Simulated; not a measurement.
ZrCu (CsCl type, Pm-3m) is relaxed with PBEsol (plane waves, PAW). What lattice parameters of the conventional cell result?

a = 3.224 Å.

The workflow started from a Materials Project entry (that database holds measured and hypothetical structures alike); the Crystallography Open Database copy checked does not list it. Its standing as an ambient phase is unchecked. Symmetry was held in the PBEsol relaxation; whether a distortion lowers the energy is not shown. The run is not spin-polarised.

Potentials: the later of the program's two PAW sets.
